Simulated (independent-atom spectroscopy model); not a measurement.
X-ray reflectivity of Co / GaN

Simulated: specular X-ray reflectivity by Parratt recursion with Névot-Croce roughness and Henke factors; no beam divergence or background; θ is the grazing angle of incidence, not 2θ. Photon energy 8047.8 eV; layers from the top.

| layer | density (g/cm³) | thickness (nm) | roughness of its top (nm) |
| --- | --- | --- | --- |
| Co | 8.25 | 5.46 | 0.26 |
| GaN | 6.15 | substrate | 0.39 |

(θ (°), log₁₀ R): (0.100, -0.03), (0.150, -0.05), (0.200, -0.08), (0.250, -0.11), (0.300, -0.16), (0.350, -0.50), (0.400, -0.81), (0.450, -1.02), (0.500, -1.21), (0.550, -1.41), (0.600, -1.60), (0.650, -1.80), (0.700, -2.02), (0.750, -2.24), (0.800, -2.46), (0.850, -2.68), (0.900, -2.86), (0.950, -2.98), (1.000, -3.04), (1.050, -3.06), (1.100, -3.07), (1.150, -3.09), (1.200, -3.11), (1.250, -3.16), (1.300, -3.22), (1.350, -3.30), (1.400, -3.40), (1.450, -3.51), (1.500, -3.64), (1.550, -3.78), (1.600, -3.92), (1.650, -4.04), (1.700, -4.12), (1.750, -4.17), (1.800, -4.18), (1.850, -4.18), (1.900, -4.17), (1.950, -4.18), (2.000, -4.19), (2.050, -4.22), (2.100, -4.27), (2.150, -4.33), (2.200, -4.41), (2.250, -4.50), (2.300, -4.60), (2.350, -4.71), (2.400, -4.81), (2.450, -4.89), (2.500, -4.96), (2.550, -4.99)

The reflectivity stays below one half from 0.35° on. Away from its ends the grid shows no minima deeper than 0.02 in log₁₀ R, and log₁₀ R is -5.0 at 2.55°.
